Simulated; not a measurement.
BaCSNCl: computed property card

BaCSNCl:
```
BaCSNCl
1.0
    5.81132     0.00000     0.00000
    0.00000     4.57441     0.00000
   -1.34636     0.00000     8.47451
Ba C S N Cl
2 2 2 2 2
Cartesian
  3.64529   3.43081   5.92100
  0.81968   1.14360   2.55351
  1.14379   1.14360   7.17105
  3.32117   3.43081   1.30346
  4.89446   3.43081   0.87136
 -0.42949   1.14360   7.60314
  2.28660   1.14360   6.86229
  2.17837   3.43081   1.61222
  3.74258   1.14360   3.80137
  0.72238   3.43081   4.67314
```

Space group P2_1/m (No. 11); conventional cell a = 5.811 Å, b = 4.574 Å, c = 8.581 Å, α = γ = 90.00°, β = 99.03°.

Method: PBEsol in a plane-wave PAW code. The cell and atoms are relaxed at this level. Other levels are named where they apply.

### Cell and energy

```
Property                                                       Value
-----------------------------------------------------  -------------
Volume per atom                                             22.53 Å³
Density                                                   3.40 g/cm³
Formation energy from the elements (no fitted shifts)  -1.11 eV/atom
```

### Electronic structure

```
Item                                                                                                                                                                       Result
------------------------------------------------  -------------------------------------------------------------------------------------------------------------------------------
Band gap                                                                                                                                                       3.90 eV (indirect)
Valence-band maximum                                                                                       at Y2 (k = 0.500, 0.000, 0.000 in fractions of the reciprocal vectors)
Conduction-band minimum                           on the Γ–Z line, 46 % of the way from Γ (k = 0.000, 0.229, 0.000 in fractions of the reciprocal vectors) (2 equivalent valleys)
Smallest direct gap on the standard path                                                                                                                                  4.03 eV
Electron effective mass                                                                                                                     0.84, 0.98, 1.9 mₑ (principal values)
Electron effective mass with spin–orbit coupling                                                                                            0.85, 0.98, 1.9 mₑ (principal values)
Hole effective mass                                                                                                                            1.3, 1.4, 12 mₑ (principal values)
Hole effective mass with spin–orbit coupling                                                                                                  1.3, 1.5, 9.7 mₑ (principal values)
HSE06 gap on the PBEsol cell                                                                                                                                              5.13 eV
Gap with spin–orbit coupling                                                                                                                                              3.89 eV
```

### Mechanics

```
Quantity                                                                                                                                                                                       Result
--------------------------------------------  -------------------------------------------------------------------------------------------------------------------------------------------------------
Elastic constants (relaxed ions, GPa)         C11 = 75.6, C22 = 47.8, C33 = 30.1, C12 = 24.6, C13 = 21.2, C23 = 21.8, C44 = 16.4, C55 = 14.2, C66 = 13.9, C15 = -7.8, C25 = 0.0, C35 = 0.3, C46 = 1.0
Mechanical stability                                                                                                                                           stable (all eigenvalues of C positive)
Hill bulk and shear moduli                                                                                                                                                          29.8 and 13.6 GPa
Young's modulus                                                                                                                                                                              35.4 GPa
Poisson's ratio                                                                                                                                                                                  0.30
Debye temperature from the elastic constants                                                                                                                                                    236 K
```

### Dielectric response

```
Property                                                                           Result
----------------------------------------  -----------------------------------------------
Electronic dielectric constant ε∞ (DFPT)                  4.37 (xx), 3.15 (yy), 3.24 (zz)
Born charges (a third of the trace)       Ba +2.76, C +0.92, S -0.88, N -1.51, Cl -1.30 e
```

The workflow started from a Materials Project entry (that database holds measured and hypothetical structures alike); the Crystallography Open Database files this formula in space group No. 11, but the cells were not matched. Whether it is the stable phase at ambient conditions was not checked. Symmetry was held in the PBEsol relaxation; whether a distortion lowers the energy is not shown. The references are the lowest solids computed at this level, not always the standard phases (solids in place of the gases). Spin–orbit coupling is left out wherever it is not named.

Potentials: the later of the program's two PAW sets.
